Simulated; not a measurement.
All numbers below come from an electronic-structure code, DFT PBE, scalar-relativistic, plane waves, PAW. All cells share a 420 eV cutoff and Γ-centred k meshes spaced at most about 0.3 Å⁻¹ (about 0.25 or finer for metals, 2π included). No spin polarisation.

Temperature and zero-point effects are left out.

Compare these two cells of LiOs, each relaxed at this level.

A.

Space group Pmma (No. 51). a = 4.588 Å, b = 2.460 Å, c = 5.331 Å, α = 90.00°, β = 90.00°, γ = 90.00°
```
atom  site  symmetry       x       y       z
  Li    2e       mm2  0.7500  0.0000  0.3900
  Os    2e       mm2  0.7500  0.0000  0.8979
```

B.

Space group R-3m:H (No. 166). a = 2.634 Å, b = 2.634 Å, c = 13.799 Å, α = 90.00°, β = 90.00°, γ = 120.00°
```csv
atom,site,symmetry,x,y,z
Li,3a,-3m,0.0000,0.0000,0.0000
Os,3b,-3m,0.6667,0.3333,0.8333
```

Problem. Which is lower in energy, and by how much?

Solution. B is lower, by 273 meV/atom. A has space group Pmma (No. 51), 15.0 Å³/atom and no gap on its mesh; B has the CuPt (L1_1) type, space group R-3m (No. 166), 13.8 Å³/atom and no gap. Counting all near atoms (those within 1.25 times the shortest distance at each site), A has Li 8, Os 8 and B has Li 12, Os 12. The denser one is the lower, and pressure would at first widen the difference. Even the lower one lies +0.18 eV/atom against the reference forms of the elements (uncorrected), so neither is stable at this level. In A, around Li lie 4 Li at 2.46–2.58 Å and 4 Os at 2.62–2.76 Å; Os is surrounded by 4 Os at 2.46–2.54 Å and 4 Li at 2.62–2.76 Å. In B, Li is surrounded by 6 Li at 2.63 Å and 6 Os at 2.76 Å; Os is surrounded by 6 Os at 2.63 Å and 6 Li at 2.76 Å. Both come from invented guesses.

Spin–orbit coupling, which can matter for Os, is left out. Cells relaxed within their symmetry can be saddle points.
